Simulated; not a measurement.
NbS$_{2}$Br$_{2}$:
```cif
data_Br4Nb2S4
_chemical_formula_sum 'Nb2 S4 Br4'
_space_group_name_H-M_alt 'P 1'
_space_group_IT_number 1
_cell_length_a 6.57851
_cell_length_b 6.57851
_cell_length_c 7.00432
_cell_angle_alpha 80.057
_cell_angle_beta 99.943
_cell_angle_gamma 60.391
loop_
_space_group_symop_operation_xyz
  'x, y, z'
loop_
_atom_site_label
_atom_site_type_symbol
_atom_site_fract_x
_atom_site_fract_y
_atom_site_fract_z
_atom_site_occupancy
Nb1 Nb 0.12556 0.12556 0.00000 1
Nb2 Nb 0.87444 0.87444 0.00000 1
S1 S 0.85935 0.14065 0.69119 1
S2 S 0.14065 0.85935 0.30881 1
S3 S 0.32430 0.67570 0.13193 1
S4 S 0.67570 0.32430 0.86807 1
Br1 Br 0.97397 0.43361 0.23376 1
Br2 Br 0.02603 0.56639 0.76624 1
Br3 Br 0.43361 0.97397 0.76624 1
Br4 Br 0.56639 0.02603 0.23376 1
```

This is the r²SCAN+D4-relaxed structure.

Problem. All from plane-wave PAW r²SCAN+D4, unless another level is named. Estimate the Bader charges.

Solution. Nb +1.76, S -0.35 to -0.33, Br -0.54 e.

Space group C2/m. The first step of the workflow began from a Materials Project structure, measured or hypothetical; the Crystallography Open Database copy checked does not list it. Its standing as an ambient phase is unchecked. The cell was relaxed with r²SCAN+D4 under the symmetry of its start; its stability against distortions is not shown here. No spin polarisation was allowed.

Potentials: the later of the program's two PAW sets.
